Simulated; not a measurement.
Data:

Li$_{2}$CN$_{2}$:
```yaml
crystal:
  lattice:
    - [-1.85267, 1.85267, 4.35974]
    - [1.85267, -1.85267, 4.35974]
    - [1.85267, 1.85267, -4.35974]
  atoms:
    - { symbol: N, position: [0.14180, 0.14180, 0.00000] }
    - { symbol: N, position: [0.85820, 0.85820, 0.00000] }
    - { symbol: C, position: [0.00000, 0.00000, 0.00000] }
    - { symbol: Li, position: [0.75000, 0.25000, 0.50000] }
    - { symbol: Li, position: [0.25000, 0.75000, 0.50000] }
```

This is the PBE-relaxed structure.

Problem. All from PBE in a plane-wave PAW code, unless another level is named. Give the band gap.

Solution. 3.75 eV (direct).

Problem. What about the formation energy from the elements (no fitted shifts)?

Solution. -0.67 eV/atom.

Problem. Give the electron effective mass.

Solution. 0.57, 0.57, 2.4 mₑ (principal values).

Problem. And the weight of the conduction-edge state by species (Voronoi cells)?

Solution. Li 46 %, C 33 %, N 21 %.

Space group I4/mmm. The workflow started from an entry of the Crystallography Open Database (COD). Its standing as an ambient phase is unchecked. The cell was relaxed with PBE under the symmetry of its start; its stability against distortions is not shown here. The references are the lowest solids computed at this level, not always the standard phases (solids in place of the gases).

Potentials: the later of the program's two PAW sets.
